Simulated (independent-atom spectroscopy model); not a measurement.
# Microprobe k-ratios of LaVSe₂O

Material: LaVSe₂O, density 6.294 g/cm³ (from a cell in the Crystallography Open Database). k-ratios are calculated against notional pure-element standards by Monte Carlo with 8000 tracks; absorption is included, secondary fluorescence is not, and H to Be give no line. Absorption of lines under 1 keV comes from tables that are poor there, so their k-ratios are uncertain by tens of per cent; lines near an edge of the matrix are ill-defined too.

Input settings:

```yaml
task: "epma"
elements: ["La", "V", "Se", "O"]
counts: [1, 1, 2, 1]
density: 6.294   # g/cm^3
beam_energy: 10.0   # keV
take_off_angle: 40   # deg
```

Beam 10 keV at normal incidence, take-off angle 40°.

```
 line  mass share (%)  k-ratio  k / mass fraction  escaping fraction  mean depth (nm)
La Lα            38.2    0.340               0.89               0.97              100
 V Kα            14.0    0.155               1.11               0.98              100
Se Lα            43.4    0.337               0.78               0.66              150
 O Kα             4.4   0.0283               0.64               0.38              160
```

Run: 0.63 s of CPU time on 1 thread of Intel(R) Xeon(R) Processor @ 2.60GHz (shared host), peak memory 0.87 GiB. The time includes the standards where they had not yet been cached.
